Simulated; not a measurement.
Relaxed-ion elastic tensor of Cu2Se in space group F-43m (No. 216; Cu on 4c, Cu on 4b, Se on 4a) in GPa (Voigt order), plane-wave PAW r²SCAN; density 7.24 g/cm³, 15.75 Å³ per atom.

```
 90.5    103    103    0.0    0.0    0.0
  103   90.5    103    0.0    0.0    0.0
  103    103   90.5    0.0    0.0    0.0
  0.0    0.0    0.0  -27.7    0.0    0.0
  0.0    0.0    0.0    0.0  -27.7    0.0
  0.0    0.0    0.0    0.0    0.0  -27.7
```

**Question.** Is the crystal mechanically stable?

**Answer.** No: the smallest eigenvalue of C is -27.7 GPa.

The workflow started from an entry of the Crystallography Open Database (COD). Its standing as an ambient phase is unchecked. Symmetry was held in the r²SCAN relaxation. At this level the phase is mechanically unstable. No spin polarisation was allowed. As this level gives no gap, shear constants depend on the k-mesh and smearing (Fermi–Dirac, 0.1 eV here).

Potentials: the later of the program's two PAW sets.
